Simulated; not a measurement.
One crystal and one scan (frozen-phonon scan) at two levels, r2SCAN (plane waves to 500 eV, PAW, scalar-relativistic) and PBE (plane waves to 420 eV, PAW, scalar-relativistic), each from its own relaxed cell and on its own mesh. The cell shown is that of r2SCAN.

Starting cell, YN (rock salt):

```
YN
1.0
    0.00000     4.89567     4.89567
    2.44784     2.44784     4.89567
    2.44784     2.44784     0.00000
N Y
2 2
Direct
  0.00000   0.00000   0.00000
  0.50000   0.00000   0.00000
  0.00000   0.50000   0.50000
  0.50000   0.50000   0.50000
```

The atoms are displaced by Q × the pattern below (from a DFPT mode at X = (0.5, 0.5, 0.0), largest move 1; Q in Å), at fixed cell. (q is in reciprocal vectors of the primitive cell; the cell shown is doubled to hold the pattern.)

```tsv
atom	x	y	z
N1	0.000	0.000	1.000
N2	0.000	0.000	-1.000
Y3	0.000	0.000	0.094
Y4	0.000	0.000	-0.094
```

YN is run without spin polarisation. YN was relaxed with its symmetry unable to fall. Percentages come from the unrounded values. Both scans cover Q from -0.280 to 0.280 Å.

Results of r2SCAN:

- Lattice constant a (Å): 4.896
- Energy at Q = 0.280 Å (meV/cell): 914
- Harmonic wavenumber from the curvature (finite differences) (cm⁻¹ (negative: imaginary)): 456
- Space group of the distorted cell: P4/nmm (No. 129), lowered from Fm-3m
- Symmetry of the curve: even: the same for both signs
- Shape of the curve: a single well with its minimum at or next to zero displacement

Problem. What does PBE give for the same quantities?

Solution. 
| quantity | PBE | r2SCAN − PBE |
|---|---|---|
| Lattice constant a (Å) | 4.906 | -0.010 (-0.2 %) |
| Energy at Q = 0.280 Å (meV/cell) | 842 | +72 (+8.5 %) |
| Harmonic wavenumber from the curvature (finite differences) (cm⁻¹ (negative: imaginary)) | 437 | +19 (+4.3 %) |

r2SCAN gives the higher value for: energy at Q = 0.280 Å; harmonic wavenumber from the curvature. r2SCAN gives the lower value for: lattice constant a. Both give the same space group of the distorted cell: P4/nmm (No. 129), lowered from Fm-3m.

(A displaced cell: forces are minus the slopes of the energy, force constants its curvatures, and phonons follow from these.)
